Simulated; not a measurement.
Level of theory: DFT, PBEsol, scalar-relativistic, collinear spin; plane waves to 420 eV with PAW datasets, Γ-centred 10×10×6 mesh, 0.05 eV Gaussian smearing; PAW files: the program's generated set soft_2.

The calculation on XC, where X is one element, gave:

* Space group: P6_3/mmc (No. 194) at a tolerance of 0.01 Å
* Conventional cell: a = 4.040 Å, b = 4.040 Å, c = 5.168 Å, α = 90.00°, β = 90.00°, γ = 120.00°
* Volume: 18.26 Å³/atom
* Band gap: zero (metallic)
* Density of states at the Fermi level: 0.84 states/(eV·atom)
* Magnetic state: ferromagnetic (the only order tried)
* Site spin moments: X 5.91; C -0.37 μB
* Spin moment of the cell: 12.42 μB
* f electrons (orthogonalised atomic orbitals): X 7.11

Sites: X on 2c, C on 2d.

Q: Which element is X?
A. Cm
B. Ra
C. Pa
D. Ac

A: A. X is Cm, so the compound is CmC.

The start was a prototype's sites filled with these elements, not a measured cell.

Without a U the 5f levels of Cm lie too near the Fermi level, so their share of the states there, and what hangs on it, is overstated. For elements this heavy, spin–orbit coupling would shift levels and gaps; it isn't included here. The run wasn't fully tested for a lower electronic state. Site moments are of spin, integrated over atomic spheres. No antiparallel order was tried.

The run behind this (4 atoms in its input, 2 SCF iterations) took 71 s of wall time on 4 threads of Arm Neoverse N1, with a peak memory of 0.8 GiB. Command: `dft run input.yaml --threads 4 --pin off --max-ram 4096MiB --backend cpu --events-out ev --progress --plain --runs-dir out`. The host was shared, and the program was a development build.
